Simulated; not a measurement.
LiNbO$_{2}$: a vibration from a frozen displacement

These are results of DFT LDA, scalar-relativistic, plane waves, PAW, not measurements. The runs took a 420 eV cutoff, a Γ-centred 12×12×4 mesh and Gaussian smearing (0.05 eV). No spin polarisation. Energies are free energies at this smearing, counted from the undisturbed cell; pressure is positive in compression.

The starting cell (relaxed at this level; it needn't be the usual structure):

```yaml
crystal:
  lattice:
    - [2.87045, 0.00000, 0.00000]
    - [-1.43522, 2.48588, 0.00000]
    - [0.00000, 0.00000, 10.22601]
  atoms:
    - { symbol: Li, position: [0.00000, 0.00000, 0.00000] }
    - { symbol: Li, position: [0.00000, 0.00000, 0.50000] }
    - { symbol: Nb, position: [0.33333, 0.66667, 0.75000] }
    - { symbol: Nb, position: [0.66667, 0.33333, 0.25000] }
    - { symbol: O, position: [0.33333, 0.66667, 0.12224] }
    - { symbol: O, position: [0.66667, 0.33333, 0.62224] }
    - { symbol: O, position: [0.33333, 0.66667, 0.37776] }
    - { symbol: O, position: [0.66667, 0.33333, 0.87776] }
```

Atom 1 (Li) is moved by x along the Cartesian unit vector (-0.691, -0.399, 0.602); the cell and all other atoms stay fixed. The cell's volume is 72.97 Å³; the moved atoms weigh 6.940 u together and the others 256.749 u. Some rows repeat others by symmetry and weren't run.

| x (Å) | ΔE (meV/cell) | total force on the moved atoms along the move (eV/Å) | pressure (GPa) |
| --- | --- | --- | --- |
| -0.1000 | 16.43 | 0.3357 | 0.0771 |
| -0.0833 | 11.33 | 0.2759 | 0.0471 |
| -0.0667 | 7.22 | 0.2186 | 0.0229 |
| -0.0500 | 4.04 | 0.1625 | 0.0041 |
| -0.0333 | 1.79 | 0.1075 | -0.0093 |
| -0.0167 | 0.45 | 0.0538 | -0.0172 |
| 0.0000 | 0.00 | 0.0000 | -0.0197 |
| 0.0167 | 0.45 | -0.0538 | -0.0172 |
| 0.0333 | 1.79 | -0.1075 | -0.0093 |
| 0.0500 | 4.04 | -0.1625 | 0.0041 |
| 0.0667 | 7.22 | -0.2186 | 0.0229 |
| 0.0833 | 11.33 | -0.2759 | 0.0471 |
| 0.1000 | 16.43 | -0.3357 | 0.0771 |

Q: What frequency belongs to this motion?

A: The force constant is k = −dF/dx = 3.219 eV/Å², from the parabola through x = -0.0167, 0 and 0.0167. In every cell the moved atoms swing against the rest, so the mass is μ = m₁m₂/(m₁ + m₂) = 6.757 u, and ν̃ = 521.5 cm⁻¹ × √(|k|/μ) = 360 cm⁻¹. The pattern needn't be a normal mode: ν̃² is then a weighted mean of the squared nonzero frequencies at the zone centre of this cell, taken without macroscopic field, so it lies between the lowest and the highest of them.

Q: How far does the harmonic law reach?

A: At x = -0.100 Å, kx²/2 = 16.09 meV against the computed 16.43 meV (+2.1 %): the well is still close to harmonic there.

Cost: 7 runs of about 1.8 core-minutes in all, on Oxide Virtual Turin-like Processor (Zen 5) (shared hosts).